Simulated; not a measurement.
A decomposition energy, worked out: CdBr6

Theory: DFT PBE, scalar-relativistic, plane waves, PAW. All cells share a 420 eV cutoff and Γ-centred k meshes spaced at most about 0.3 Å⁻¹ (about 0.25 or finer for metals, 2π included). No spin polarisation.

The zero of energy is the elements' standard structures at the same level; no fitted shifts are applied. The references include crystalline Br.

These are static total energies at zero pressure. Weakly bound directions are ill-defined at this level, which has no dispersion term (CdBr2 R-3m). The reference form of Br is held partly by dispersion forces, which this level lacks.

A trial structure of CdBr6 (reached from: random cell; relaxed: space group Im-3m (No. 229), a = 8.080 Å) has a formation energy of -0.041 eV/atom. It holds Br–Br pairs (shortest 2.51 Å). At its composition the lowest mixture among the elements and 1 reference phase computed alike (others may be missing) consists of these:

```json
{"phase": "Br2 (solid)", "source": "element", "ΔE_f (eV/atom)": "0.000"}
{"phase": "CdBr2 (R-3m)", "source": "Materials Project", "ΔE_f (eV/atom)": "-0.887"}
```

Task: Write the balanced decomposition and find its energy per atom, per formula unit and per mole of formula units.

Result: Balancing Cd and Br gives CdBr6 → 2 Br2 + CdBr2. The left side holds 7 atoms, and the products take 4/7 (Br2) and 3/7 (CdBr2) of them. The mixture therefore lies at 4/7 × (0.000) + 3/7 × (-0.887) = -0.380 eV/atom. The reaction energy is -0.380 − (-0.041) = -0.339 eV/atom. Times 7 atoms that is -2.373 eV per CdBr6, and times 96.485 it is -229 kJ per mole of CdBr6. Decomposition is downhill, so the trial structure is unstable against this mixture.
